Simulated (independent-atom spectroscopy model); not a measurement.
Calculated for a thin film: kinematic factor at the mean atomic weight, Rutherford cross section in the laboratory frame with L'Ecuyer screening, area = atoms × cross section. Energy loss, isotope splitting and nuclear resonances are left out, resolution is ideal, and atoms about as light as the ion give no peak. Conditions: 2.3 MeV ⁴He ions, scattering angle 165°.

**Question.** Every element of the compound shows at least one peak. Which elements are present, and in what ratio?

| energy (keV) | relative intensity |
| --- | --- |
| 1404 | 100.0 |
| 1619 | 87.4 |
| 1734 | 67.3 |

In this model the signal per atom, relative to the largest, is 0.372 for the peak at 1404, 0.649 for the peak at 1619, 1.00 for the peak at 1734.

**Answer.** Sc₂FeS₄. Assignments: 1404 S, 1619 Sc, 1734 Fe. Intensity over signal per atom gives S 100.0/0.372 ≈ 270, Sc 87.4/0.649 ≈ 130, Fe 67.3/1.00 ≈ 67, in the ratio 4 : 2 : 1.
